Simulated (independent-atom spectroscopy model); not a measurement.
Model calculation of the refractive index n = 1 − δ + i β from Henke atomic scattering factors, independent atoms; the tables cover 30 eV to 30 keV.

The intended calculation: Rb₂LiSbBr₆, density 3.744 g/cm³, photon energy 6403.8 eV.

Q: This was typed. What does the program do?

```yaml
formula: Rb2LiSbBr6
density: 3.744   # g/cm3
photon_energy: 5   # eV
```

A: It refuses the input: photon energy outside the tables. The typed 5 eV is below 30 eV. The sound input gives δ = 1.630e-05 and β = 1.213e-06.
